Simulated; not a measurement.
An unnamed-code run. Input:

Unnamed-code input:
```yaml
crystal:
  lattice:
    - [-3.0838522721, 3.0838522721, 2.5249372509]
    - [3.0838522721, -3.0838522721, 2.5249372509]
    - [3.0838522721, 3.0838522721, -2.5249372509]
  atoms:
    - { symbol: Ta, position: [0.6636613464, 0.8363386536, 0.5] }
    - { symbol: Ta, position: [0.3363386536, 0.1636613464, 0.5] }
    - { symbol: Ta, position: [0.8363386536, 0.3363386536, 0.1726773073] }
    - { symbol: Ta, position: [0.1636613464, 0.6636613464, 0.8273226927] }
    - { symbol: Si, position: [0.25, 0.25, 0.0] }
    - { symbol: Si, position: [0.75, 0.75, 0.0] }
kpoints:
  mp_grid: { grid: [11, 11, 11] }
  band_path:
    path:
      - [[0.0, 0.0, 0.0], [0.0, 0.0, 0.5], [-0.5, 0.5, 0.5], [0.0, 0.0, 0.0], [0.4175922983, 0.4175922983, -0.4175922983]]  # Γ-X-M-Γ-Z
      - [[-0.4175922983, 0.5824077017, 0.4175922983], [-0.5, 0.5, 0.5]]  # Z_0-M
      - [[0.0, 0.0, 0.5], [0.25, 0.25, 0.25], [0.0, 0.5, 0.0], [0.0, 0.0, 0.0]]  # X-P-N-Γ
    npoints: 14
hamiltonian:
  xc: r2scan
  pseudopotentials: { kind: paw }
scf:
  n_extra_bands: 12
  convergence: { dr2_threshold: 0.0000000001 }
  occupations: { method: gaussian, width: 0.05 }
checkpoint: { write: metal.run }
output:
  forces: true
  stress: true
  eigenvalues: true
  cutoff_correction: 700 eV
  dos:
    e_range: [-15.0, 12.0]
    de: 0.05
    nscf_kmesh: { grid: [16, 16, 16] }
    projected: { site_lists: { cell: [Si, Ta] } }
```

Output (shortened):

```
Pseudopotentials: kind: paw
Pseudopotential: Ta, paw, valence charge 13
Pseudopotential: Si, paw, valence charge 4
Functional definition: r2SCAN
Crystal: 6 atoms, lattice volume = 96.050 Å³
Basis set: ecut = 500 eV, 2441 PW (Γ), exchange–correlation on 160×160×160 points (64 copies of the dense FFT grid, shifted against one another)
Bands: 42, of which v1, the nominal top of the filled ones, is band 30 counted from 1 (29 counted from 0)
Symmetry: 16 space group operations
Space group: I4/mcm (ITA 140), of the structure as read, at distance tolerance 4.6e-5 Å
k-points: 126 of 1331
PAW frozen core: Ta, regenerated for the run's functional
PAW frozen core: Si, regenerated for the run's functional
Initial wavefunctions: pseudopotential atomic-orbital guess
Eigensolver: davidson
Functional: x = r2scan, c = r2scan; τ floored in thin density (d = 2e-4 eV/Å³)
SCF iter   1: F=—  HF=-41058.984677 eV  |F-HF|=—  |Δ(HF+E_count)|=         —  Δρ=5.90e-3  dr2=2.40e-2  dr2_τ=9.87e-2  ethr=1.77e-3  ⟨swp⟩=5.8  Hψ=22677  notcnv=0  defer=77
all-band conjugate gradients solve this SCF's bands
preconditioner: auto → Kerker (q_TF=auto, 2.523 Å⁻¹)
SCF iter   2: F=—  HF=-41059.072025 eV  |F-HF|=—  |Δ(HF+E_count)|=   8.73e-2  Δρ=4.04e-3  dr2=9.68e-3  dr2_τ=7.60e-4  ethr=4.00e-5  ⟨swp⟩=2.0  Hψ=10107  notcnv=0  defer=668
SCF iter   3: F=—  HF=-41059.074361 eV  |F-HF|=—  |Δ(HF+E_count)|=   2.34e-3  Δρ=4.56e-4  dr2=1.98e-4  dr2_τ=1.08e-4  ethr=1.61e-5  ⟨swp⟩=2.0  Hψ=6412  notcnv=0  defer=668
SCF iter   4: F=—  HF=-41059.074394 eV  |F-HF|=—  |Δ(HF+E_count)|=   3.27e-5  Δρ=1.47e-4  dr2=1.77e-5  dr2_τ=7.57e-7  ethr=3.30e-7  ⟨swp⟩=2.3  Hψ=7289  notcnv=0  defer=668
SCF iter   5: F=—  HF=-41059.074391 eV  |F-HF|=—  |Δ(HF+E_count)|=   2.35e-6  Δρ=2.78e-5  dr2=6.76e-7  dr2_τ=9.97e-8  ethr=2.95e-8  ⟨swp⟩=2.0  Hψ=6387  notcnv=0  defer=668
SCF iter   6: F=—  HF=-41059.074392 eV  |F-HF|=—  |Δ(HF+E_count)|=   1.02e-6  Δρ=1.00e-5  dr2=7.25e-8  dr2_τ=5.01e-9  ethr=1.13e-9  ⟨swp⟩=2.9  Hψ=8337  notcnv=0  defer=668
SCF iter   7: F=—  HF=-41059.074392 eV  |F-HF|=—  |Δ(HF+E_count)|=   2.12e-8  Δρ=1.53e-6  dr2=1.76e-9  dr2_τ=1.11e-10  ethr=1.21e-10  ⟨swp⟩=2.5  Hψ=7417  notcnv=0  defer=668
SCF iter   8: F=-41059.074392 eV  HF=-41059.074392 eV  |F-HF|=7.28e-12  |Δ(HF+E_count)|=  2.69e-10  Δρ=2.01e-7  dr2=3.24e-11  dr2_τ=2.77e-12  ethr=1.00e-12  ⟨swp⟩=9.3  Hψ=26236  notcnv=0
SCF 1 converged in 8 iterations: F = -41059.074392 eV  dr2 = 3.24e-11
NSCF: frozen V_eff on 115 k-points
NSCF: frozen V_eff on 349 k-points
SCF converged after 8 iterations
Free energy (F): -41059.074392 eV
Harris-Foulkes:  -41059.074392 eV  (|F-HF|=7.28e-12)
Internal energy: -41059.070655 eV  (E = F + TS)
E sigma→0 (E₀):  -41059.072524 eV
Entropy (-TS):   -0.003737 eV (-0.623 meV/atom)
Estimated correction to a cutoff of 700 eV: -0.014033 eV
Fermi energy:    17.556119 eV
--- Per-component energies (eV) ---
  E_band       = -470.302500
  E_kinetic    = 1557.226106
  E_local      = -2480.812121  (includes V_loc(G=0)·N_el)
  E_nonlocal   = 106.792647
  E_hartree    = 890.557041
  E_xc         = -926.446403
  E_vxc        = -995.547129  (∫ρ·V_xc dr)
  E_paw        = -34731.329123  (= ΣΔE_a)
  E_vpaw       = -487.705581  (= ΣTr[D̂ρ^β])
  E_aug_tail   = 0.000325  (compensation charges beyond the density's cutoff)
  E_vtau       = 48.629241  (kinetic-family band-sum trace: ∫τ·v_τ [+ j·A + Jᵃ·Aᵃ] dr)
  E_ewald      = -5471.881140
  E_core_change = -3.177987  (= ΣΔE_core)
  E_smearing   = -0.003737  (= −TS)
  E_closure    =  0.000000  (closes the sum)
  Σ components = -41059.074392   (vs F -41059.074392, Δ=0.00e0)
  [band-id]    e_kinetic+e_local+e_nonlocal+2·e_hartree+e_vxc+e_vpaw+e_augmentation_tail+e_vtau = -470.302430   (vs E_band -470.302500, Δ=7.01e-5)
--- Forces (eV/Å), atoms counted from 1 ---
  atom   1  Ta     0.00099017    -0.00099017     0.00000000
  atom   2  Ta    -0.00099017     0.00099017     0.00000000
  atom   3  Ta     0.00099017     0.00099017     0.00000000
  atom   4  Ta    -0.00099017    -0.00099017     0.00000000
  atom   5  Si     0.00000000     0.00000000     0.00000000
  atom   6  Si     0.00000000     0.00000000     0.00000000
  max |Σ_I F_I| component: 6.94e-18 eV/Å
--- Stress (GPa, compression-positive) ---
       -0.002144       0.000000       0.000000
        0.000000      -0.002144       0.000000
        0.000000       0.000000       0.013823
  P = ⅓ Tr σ = 0.0032 GPa (0.032 kbar)
  The stress holds the Pulay correction. Without it, at fixed plane waves, as pw.x and ABINIT print it: P = -0.0441 GPa
  The stress includes an estimate of the error left by incomplete SCF convergence (largest component -0.0001 GPa).
--- Band table (eV; the first three rows and the last of 126) ---
  k-point 0: bands = ["-52.1310", "-52.0884", "-52.0425", "-52.0425", "-18.1924", "-18.1924", "-18.1916", "-18.1412", "-18.1412", "-18.1003", "-18.0909", "-17.9712", "-17.8420", "-17.5864", "-17.5734", "-17.5734", "4.8330", "9.7571", "12.1949", "12.4952", "12.9875", "12.9875", "14.7978", "14.7978", "14.8358", "14.8358", "14.8777", "15.3524", "17.7622", "17.8123", "18.5564", "19.0168", "19.0168", "19.2451", "19.2451", "19.3639", "21.5417", "22.1188", "23.5364", "23.5501", "23.7102", "23.7700"]
  k-point 1: bands = ["-52.1297", "-52.0884", "-52.0438", "-52.0425", "-18.2186", "-18.1928", "-18.1677", "-18.1504", "-18.1414", "-18.0871", "-18.0843", "-17.9766", "-17.8301", "-17.5888", "-17.5859", "-17.5740", "4.9056", "9.8037", "12.0126", "12.0744", "13.1751", "13.3596", "14.6582", "14.7245", "14.8077", "14.8427", "14.9267", "15.3749", "17.5514", "17.8463", "18.4586", "18.6530", "18.8931", "19.3609", "19.6525", "19.7347", "21.7683", "22.1392", "23.2890", "23.3048", "23.3358", "23.6873"]
  k-point 2: bands = ["-52.1261", "-52.0882", "-52.0476", "-52.0425", "-18.2337", "-18.1913", "-18.1724", "-18.1551", "-18.1419", "-18.0697", "-18.0552", "-17.9907", "-17.7998", "-17.6198", "-17.5963", "-17.5755", "5.1126", "9.9361", "11.4647", "11.7007", "13.4862", "13.6076", "14.5147", "14.6443", "14.8406", "14.8648", "15.0370", "15.2163", "17.3450", "17.9392", "18.2252", "18.2567", "18.5638", "19.7193", "20.1886", "20.4197", "22.0640", "22.1944", "22.6771", "22.9794", "23.0149", "23.5895"]
  k-point 125: bands = ["-52.0852", "-52.0827", "-52.0685", "-52.0682", "-18.3605", "-18.3100", "-18.1884", "-18.0997", "-18.0829", "-18.0142", "-17.9352", "-17.8722", "-17.7126", "-17.7088", "-17.6690", "-17.6643", "6.9245", "9.9651", "10.8280", "10.8650", "11.4247", "13.7436", "13.7915", "14.0704", "15.1639", "15.9922", "16.0808", "16.3291", "16.4671", "16.8077", "17.3828", "17.8888", "18.4446", "18.5208", "20.4673", "20.6308", "21.1018", "21.3714", "21.4066", "21.7312", "22.3097", "23.7856"]
  band table: 42 of 42 bands, residual norms ≤ 1.0e-3 eV
```

Cost: roughly 2.9 core-minutes on shared cores.

The first step of the workflow began from a Materials Project structure, measured or hypothetical; the Crystallography Open Database copy checked does not list it. Whether it is the stable phase at ambient conditions was not checked. The cell was relaxed with r²SCAN under the symmetry of its start; whether a distortion lowers the energy is not shown. No spin polarisation was allowed. Scalar-relativistic: spin–orbit coupling is off unless named, which matters more the heavier the elements.

Potentials: the later of the program's two PAW sets.

The unnamed code is a plane-wave DFT program.
